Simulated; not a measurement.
BN:
```
BN
1.0
    0.00000     1.78992     1.78992
    1.78992     0.00000     1.78992
    1.78992     1.78992     0.00000
B N
1 1
Cartesian
  0.00000   0.00000   0.00000
  0.89496   0.89496   0.89496
```

x, y and z are the axes in which the lattice vectors are written.

Question: Give the high-frequency dielectric tensor and the Born effective charge tensors of the independent atoms from DFPT, LDA in a plane-wave PAW code.

Answer: 
ε∞:
```
4.57  0.00  0.00
0.00  4.57  0.00
0.00  0.00  4.57
```
Z* of atom 1 (B), rows: field, columns: displacement, in e:
```
1.88  0.00  0.00
0.00  1.88  0.00
0.00  0.00  1.88
```
Z* of atom 2 (N), rows: field, columns: displacement, in e:
```
-1.88   0.00   0.00
 0.00  -1.88   0.00
 0.00   0.00  -1.88
```

Born charges measure polarisation by displacement.

Space group F-43m (zinc blende). Symmetry was held in the LDA relaxation; phonons on a q-mesh show no instability.

Potentials: the earlier of the program's two PAW sets. The files were generated under PBE; for other functionals the program regenerates the frozen cores, and for LDA and PBEsol the local potential too.
